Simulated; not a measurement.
**PaTe in the zincblende structure**

Method: PBE, scalar-relativistic; collinear spin; PAW, 420 eV, Γ-centred 8×8×8 mesh, 0.05 eV Gaussian smearing. The datasets are the program's generated set soft_2.

```cif
data_structure
_symmetry_space_group_name_H-M 'F-43m'
_symmetry_Int_Tables_number 216
_cell_length_a 7.0117
_cell_length_b 7.0117
_cell_length_c 7.0117
_cell_angle_alpha 90.000
_cell_angle_beta 90.000
_cell_angle_gamma 90.000
_cell_volume 344.73
loop_
_atom_site_label
_atom_site_type_symbol
_atom_site_symmetry_multiplicity
_atom_site_Wyckoff_symbol
_atom_site_fract_x
_atom_site_fract_y
_atom_site_fract_z
_atom_site_occupancy
Pa1 Pa 4 a 0.00000 0.00000 0.00000 1
Te1 Te 4 d 0.25000 0.25000 0.75000 1
```

This is a trial structure: such lanthanide and actinide compounds mostly take the rock-salt structure.

Magnetic state: ferromagnetic, site spin moments Pa 1.76 μB.

The cell above was scaled in volume, with the cubic shape held. Energies are counted from the cell above.

Cell and atoms are those of this level's equilibrium.

```tsv
V (Å³/atom)	ΔE (meV/atom)	P (GPa)	largest moment (μB)
40.72	15.3	2.0	1.42
41.37	8.9	1.2	1.46
42.23	4.9	0.3	1.51
43.09	0.0	0.0	1.76
43.95	1.8	-0.7	1.78
44.81	7.5	-1.4	1.81
```

(1) Can a bulk modulus be trusted from these points?

Answer:

(1) No. The site moments jump between neighbouring points, so the points belong to different magnetic states and not to one curve.

The moment grows with the volume: wider spacing narrows the bands, and exchange then polarises them more fully.

No spin–orbit coupling, a notable omission for heavy elements. The run wasn't fully tested for a lower electronic state. Site moments are of spin, integrated over atomic spheres. No antiparallel order was tried. The run is a metal.

Time and hardware: 6 of the runs behind this (inputs of 2 atoms) took 12 s to 2.5 min of wall time each (median 29 s), on 2 threads of Arm Neoverse V1. Launch command: `dft run input.yaml --threads 2 --pin off --max-ram 3072MiB --backend cpu --events-out ev --progress --plain --runs-dir out`. The hosts were shared, and the program was a development build.
